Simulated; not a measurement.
The relaxed structure here is a generated cell of Nb: the first start was made by placing the elements on the sites of a structure type, and the end was not matched to a known phase here, so it may be hypothetical. Known forms of Nb include space group No. 229.

One stationary structure of Nb. These are r2SCAN (plane waves to 500 eV, PAW, scalar-relativistic) values and carry that method's errors.

```cif
data_Nb6
_chemical_formula_sum 'Nb6'
_space_group_name_H-M_alt 'P 1'
_space_group_IT_number 1
_cell_length_a 4.76117
_cell_length_b 8.33066
_cell_length_c 2.75258
_cell_angle_alpha 90.000
_cell_angle_beta 90.000
_cell_angle_gamma 90.000
loop_
_space_group_symop_operation_xyz
  'x, y, z'
loop_
_atom_site_label
_atom_site_type_symbol
_atom_site_fract_x
_atom_site_fract_y
_atom_site_fract_z
_atom_site_occupancy
Nb1 Nb 0.50000 0.50000 0.01778 1
Nb2 Nb 0.00000 0.00000 0.98222 1
Nb3 Nb 0.00000 0.67051 0.63962 1
Nb4 Nb 0.50000 0.17051 0.36038 1
Nb5 Nb 0.50000 0.82949 0.36038 1
Nb6 Nb 0.00000 0.32949 0.63962 1
```

**Question.** Determine the symmetry and give the standard cell with its independent sites.

**Answer.** Space group Pmmn, origin choice 1 (No. 59); a = 4.761 Å, b = 8.331 Å, c = 2.753 Å, α = β = γ = 90.00°

```
atom  site  symmetry       x       y       z
----  ----  --------  ------  ------  ------
Nb      2a       mm2  0.0000  0.0000  0.9822
Nb      4e       m..  0.0000  0.3295  0.6396
```

**Question.** Give the shortest distances between elements (the closest pairs, up to four, under 3.6 Å).

**Answer.** Nb–Nb 2.75 Å.

The volume per atom is 18.20 Å³ and the band gap comes out as zero (metallic). The density of states at the Fermi level is about 1.0 states/eV/atom (0.05 eV Fermi–Dirac broadening, 10×6×17 k-mesh).

No spin polarisation in the result.

The run could not lose the symmetry of its start: the end is stationary, and may be a saddle point rather than a minimum.

It was reached from a disturbed copy of a P6/mmm (No. 191) cell, against which it lies -0.11 eV/atom.
